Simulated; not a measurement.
According to plane-wave PAW LDA, Li in the hcp (Mg type) structure (P6_3/mmc) relaxes to a = 2.991 Å, c = 4.895 Å. Li has 12 nearest neighbours from 2.99 Å (anticuboctahedral).

Electronic character: metallic (no gap).

An equation-of-state fit gives a bulk modulus of 15.0 GPa. The relaxed-ion elastic constants in GPa are C11 = 23.2, C12 = 14.2, C13 = 7.4, C33 = 30.8, C44 = 5.2. The elastic constants imply a Debye temperature near 388 K. The highest mode at Γ lies at 9.85 THz.

The workflow started from a Materials Project entry (that database holds measured and hypothetical structures alike); the Crystallography Open Database files this formula in space group No. 194, but the cells were not matched. It is not the phase usual at ambient conditions (space group No. 229). The LDA relaxation kept the symmetry of its start; of distortions, only those at the zone centre were tested. As this level gives no gap, shear constants depend on the k-mesh and smearing (Fermi–Dirac, 0.1 eV here). As this level gives no gap, phonon frequencies hold no LO–TO term and depend on the k-mesh and smearing (Fermi–Dirac, 0.1 eV here). Axis ratios of metals converge slowly with the k-mesh, so a and c are less sure than the volume.

Potentials: the later of the program's two PAW sets.
